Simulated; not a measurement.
BaF$_{2}$:
```
BaF2
1.0
    4.35755     0.00000     0.00000
   -2.17877     3.77375     0.00000
    0.00000     0.00000     5.99620
Ba F
2 4
Direct
  0.33333   0.66667   0.25000
  0.66667   0.33333   0.75000
  0.00000   0.00000   0.50000
  0.00000   0.00000   0.00000
  0.66667   0.33333   0.25000
  0.33333   0.66667   0.75000
```

Relaxed with PBEsol.

Problem. Give the optical modes at the zone centre with their infrared activity from DFPT, the unnamed program at the PBEsol level (PAW).

Solution. Transverse frequencies, without the LO–TO term; a row sums one degenerate level.

| ω (cm⁻¹) | degeneracy | IR ((D/Å)²/amu) | activity | symmetry |
|---|---|---|---|---|
| 62i | 1 | 7.40 | IR | A2u |
| 68 | 1 | 0.00 | IR-inactive | B1g |
| 75 | 2 | 0.00 | IR-inactive | E2g |
| 117 | 2 | 19.38 | IR | E1u |
| 124 | 2 | 0.00 | IR-inactive | E2u |
| 142 | 1 | 0.00 | IR-inactive | B1g |
| 154 | 1 | 0.88 | IR | A2u |
| 262 | 1 | 0.00 | IR-inactive | B2u |
| 308 | 2 | 0.00 | IR-inactive | E2g |
| 320 | 2 | 7.98 | IR | E1u |

Problem. How high does the top mode go among those that the LO–TO term moves?

Solution. 403 cm⁻¹ for q along x, 403 cm⁻¹ for q along y, 261 cm⁻¹ for q along z.

Space group P6_3/mmc. The first step of the workflow began from a Materials Project structure, measured or hypothetical; the Crystallography Open Database copy checked does not list it. It is not the phase usual at ambient conditions (space group No. 225). The PBEsol relaxation kept the symmetry of its start. At this level the phase is dynamically unstable (imaginary phonons). Scalar-relativistic: spin–orbit coupling is off unless named, which matters more the heavier the elements.

Potentials: the later of the program's two PAW sets.
